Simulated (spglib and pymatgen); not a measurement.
Space group Pnma (No. 62); a = 5.549 Å, b = 3.088 Å, c = 6.388 Å, α = 90.00°, β = 90.00°, γ = 90.00°

| atom | site | symmetry | x | y | z |
|---|---|---|---|---|---|
| Si | 4c | .m. | 0.1839 | 0.2500 | 0.4436 |
| Rh | 4c | .m. | 0.0021 | 0.2500 | 0.7973 |

Which reflections appear in the electron diffraction pattern down [001]?

one of each Friedel pair, out to 0.97 1/Å (kinematic intensities, thin crystal, no double diffraction; above 0.5 % of the strongest):

```csv
hkl,g (1/Å),d (Å),I (%)
200,0.360,2.774,59
210,0.485,2.064,11
2 -1 0,0.485,2.064,11
020,0.648,1.544,100
400,0.721,1.387,38
220,0.741,1.349,22
2 -2 0,0.741,1.349,22
410,0.790,1.265,3.2
4 -1 0,0.790,1.265,3.2
420,0.969,1.032,19
4 -2 0,0.969,1.032,19
```

Structure: Materials Project mp-818, relaxed with DFT. Analysis: spglib and pymatgen, 0.01 Å.
